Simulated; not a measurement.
**Is this MgCdTeS stable against decomposition?**

These are results of DFT PBE, scalar-relativistic, plane waves, PAW, not measurements. All cells share a 420 eV cutoff and Γ-centred k meshes spaced at most about 0.3 Å⁻¹ (2π included). No spin polarisation.

Energies over the elements count from the elements' standard structures at the same level, with no fitted energy shifts.

All energies are static (0 K, no zero-point motion). Spin–orbit coupling, which can matter for Te, is left out. The reference forms of S and Te are held partly by dispersion forces, which this level lacks.

The competitors are the elements and 23 reference phases of this chemical system (from databases or known types, among them Cd2S, Cd2TeS, CdS, CdS2, CdTe, Mg15Cd, Mg2Cd, Mg2TeS), relaxed at the same level; other known phases may be missing.

The candidate was reached from: SrAlGeH type (P3m1).

```cif
data_structure
_symmetry_space_group_name_H-M 'P3m1'
_symmetry_Int_Tables_number 156
_cell_length_a 4.2074
_cell_length_b 4.2074
_cell_length_c 7.0077
_cell_angle_alpha 90.000
_cell_angle_beta 90.000
_cell_angle_gamma 120.000
_cell_volume 107.43
loop_
_atom_site_label
_atom_site_type_symbol
_atom_site_symmetry_multiplicity
_atom_site_Wyckoff_symbol
_atom_site_fract_x
_atom_site_fract_y
_atom_site_fract_z
_atom_site_occupancy
Mg1 Mg 1 b 0.33333 0.66667 0.96130 1
Cd1 Cd 1 a 0.00000 0.00000 0.43808 1
Te1 Te 1 c 0.66667 0.33333 0.64915 1
S1 S 1 a 0.00000 0.00000 0.08067 1
```

Question: Into what would it decompose?

Answer: Its formation energy is -0.776 eV/atom. The lowest competing mixture at this composition is this:

| phase | space group | source | share of atoms | ΔE_f (eV/atom) |
| --- | --- | --- | --- | --- |
| CdTe | F-43m (No. 216) | COD | 0.5000 | -0.464 |
| MgS | Fm-3m (No. 225) | textbook type | 0.5000 | -1.444 |

The mixture lies at -0.954 eV/atom, and the candidate lies 178 meV/atom above it. The candidate matches no cell in the subsets of the Crystallography Open Database and the Materials Project at hand. It is metastable at best. Whether it is a true minimum wasn't tested by phonons.
